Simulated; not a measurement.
AlGaN₂ in space group P-4m2 (No. 115; Al on 1c, Ga on 1a, N on 2g) under volume change, r²SCAN (plane waves, PAW), shape and atoms relaxed at each volume.

| V (Å³/atom) | E − E(relaxed) (meV/atom) | P (GPa) | gap on the k-mesh (eV) |
|---|---|---|---|
| 9.910 | 65.7 | 23.25 | 4.07 |
| 10.237 | 27.7 | 14.29 | 3.85 |
| 10.564 | 6.6 | 6.61 | 3.61 |
| 10.890 | 0.0 | 0.01 | 3.37 |
| 11.217 | 5.9 | -5.66 | 3.14 |
| 11.544 | 22.6 | -10.53 | 2.92 |
| 11.871 | 48.4 | -14.71 | 2.71 |

### Question
What does a third-order Birch–Murnaghan fit give for V₀, B₀ and B′?

### Answer
V₀ = 10.89 Å³/atom, B₀ = 203 GPa, B′ = 4.1.

### Question
Fit a straight line to the gap against ln V over all seven volumes. What pressure coefficient does its slope give with B₀?

### Answer
The line's slope is dE_g/d ln V ≈ -7.6 eV, so dE_g/dP = −(dE_g/d ln V)/B₀ ≈ 37 meV/GPa (for the gap sampled on this mesh). The slope between the points next to equilibrium is slightly steeper.

The workflow started from a Materials Project entry (that database holds measured and hypothetical structures alike); the Crystallography Open Database copy checked does not list it. With Al and Ga taken as one species the cell has the higher symmetry F-43m, so it may be an ordered model of a mixed-site phase. Whether it is the stable phase at ambient conditions was not checked. The cell was relaxed with r²SCAN under the symmetry of its start; of distortions, only those at the zone centre were tested. Spin–orbit coupling is left out wherever it is not named.

Potentials: the later of the program's two PAW sets.
